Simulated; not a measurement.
One crystal and one scan (scan of one atom of the cell) at two levels, r2SCAN (plane waves to 500 eV, PAW, scalar-relativistic) and PBE (plane waves to 420 eV, PAW, scalar-relativistic), each from its own relaxed cell and on its own mesh. The cell shown is that of r2SCAN.

Starting cell, TiPbO₃ (tetragonal-perovskite type, space group P4mm):

```yaml
crystal:
  lattice:
    - [3.84262, 0.00000, 0.00000]
    - [0.00000, 3.84262, 0.00000]
    - [0.00000, 0.00000, 4.48585]
  atoms:
    - { symbol: Ti, position: [0.50000, 0.50000, 0.47505] }
    - { symbol: Pb, position: [0.00000, 0.00000, 0.02357] }
    - { symbol: O, position: [0.50000, 0.50000, 0.86318] }
    - { symbol: O, position: [0.50000, 0.00000, 0.37210] }
    - { symbol: O, position: [0.00000, 0.50000, 0.37210] }
```

Scan: atom 3 (O, nearest neighbour Ti at 1.741 Å; its periodic images, 3.8 Å or more away, move with it) is displaced along Cartesian [110], direction (0.707, 0.707, 0.000) in Cartesian axes, by s. The other atoms stay.

Energies are smeared free energies. Spin-orbit coupling is left out, though Pb is heavy. The PAW data are the program's earlier set. TiPbO3 is run without spin polarisation. TiPbO3 was relaxed with its symmetry unable to fall. Percentages come from the unrounded values. Both scans cover s from -0.170 to 0.170 Å.

Results of r2SCAN:

Lattice constant a (Å): 3.843
Lattice constant c (Å): 4.486
Relaxed volume (Å³/atom): 13.25
Band gap of the relaxed cell, no spin-orbit coupling (eV): 2.16
Energy at s = 0.170 Å (meV/cell): 52.1
Force along the line at s = -0.170 Å (eV/Å): 0.624
Force constant k = d²E/ds² at s = 0 (finite differences) (eV/Å²): 3.53
Symmetry of the curve: even: the same for both signs
Shape of the curve: a single well with its minimum at or next to zero displacement

**Question.** Estimate the PBE values.

**Answer.** 
```json
[
 {"quantity": "Lattice constant a (Å)", "PBE": "3.838", "r2SCAN − PBE": "+0.005 (+0.1 %)"},
 {"quantity": "Lattice constant c (Å)", "PBE": "4.785", "r2SCAN − PBE": "-0.299 (-6.3 %)"},
 {"quantity": "Relaxed volume (Å³/atom)", "PBE": "14.10", "r2SCAN − PBE": "-0.85 (-6.0 %)"},
 {"quantity": "Band gap of the relaxed cell, no spin-orbit coupling (eV)", "PBE": "1.98", "r2SCAN − PBE": "+0.18 (+9 %)"},
 {"quantity": "Energy at s = 0.170 Å (meV/cell)", "PBE": "42.2", "r2SCAN − PBE": "+9.9 (+23 %)"},
 {"quantity": "Force along the line at s = -0.170 Å (eV/Å)", "PBE": "0.507", "r2SCAN − PBE": "+0.117 (+23 %)"},
 {"quantity": "Force constant k = d²E/ds² at s = 0 (finite differences) (eV/Å²)", "PBE": "2.86", "r2SCAN − PBE": "+0.67 (+24 %)"}
]
```

r2SCAN gives the higher value for: band gap of the relaxed cell, no spin-orbit coupling; energy at s = 0.170 Å; force along the line at s = -0.170 Å; force constant k = d²E/ds² at s = 0. r2SCAN gives the lower value for: lattice constant c; relaxed volume. They agree on: lattice constant a (within 0.2 %). Both give the same symmetry of the curve: even: the same for both signs. Neither level is exact: the differences show how much the result hangs on the functional.

(For displaced atoms, the force is minus the slope of the energy, and its curvature is a force constant, which sets phonon frequencies.)
